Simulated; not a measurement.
# Is this Co3Ir structure stable?

It was relaxed at this level from a Materials Project cell.

The calculation used an electronic-structure code, DFT PBE, scalar-relativistic, plane waves, PAW. Settings of the last relaxation (4-atom cell): 420 eV, 12×12×12 k points, Gaussian smearing of 0.10 eV, collinear spin.

```cif
data_structure
_symmetry_space_group_name_H-M 'Pm-3m'
_symmetry_Int_Tables_number 221
_cell_length_a 3.6270
_cell_length_b 3.6270
_cell_length_c 3.6270
_cell_angle_alpha 90.000
_cell_angle_beta 90.000
_cell_angle_gamma 90.000
_cell_volume 47.71
loop_
_atom_site_label
_atom_site_type_symbol
_atom_site_symmetry_multiplicity
_atom_site_Wyckoff_symbol
_atom_site_fract_x
_atom_site_fract_y
_atom_site_fract_z
_atom_site_occupancy
Co1 Co 3 c 0.00000 0.50000 0.50000 1
Ir1 Ir 1 a 0.00000 0.00000 0.00000 1
```

The zero of energy is the elements' standard structures at the same level; no fitted shifts are applied.

Question: These tests were run: energy against the elements; phonons at Γ. What do they show?

Answer:

```csv
test,result
energy against the elements,+0.05 eV/atom
phonons at Γ,lowest optical mode 138 cm⁻¹
```

It fails one test: energy against the elements. It may still be a metastable minimum.

Spin–orbit coupling, which can matter for Ir, is left out. The magnetic state reached may not be the lowest. The run for the phonons used a 12×12×12 k mesh and Gaussian smearing of 0.20 eV. The cell carries site moments Co -1.6 (×3); Ir -0.6 μB.

Wall times, where recorded: PBE single point (4 atoms), 8.6 s; PBE cell relaxation (2 runs, 4 atoms), 27 to 59 s each; PBE phonon run, 8.4 min. They ran on one thread of Intel Xeon 6975P-C (Granite Rapids). Launch command: `dft run input.yaml --threads 1 --pin off --max-ram 2560MiB --backend cpu --events-out ev --progress --plain --runs-dir out`. Each time covers all that its run computed. The hosts were shared with other jobs. The program was a development build.
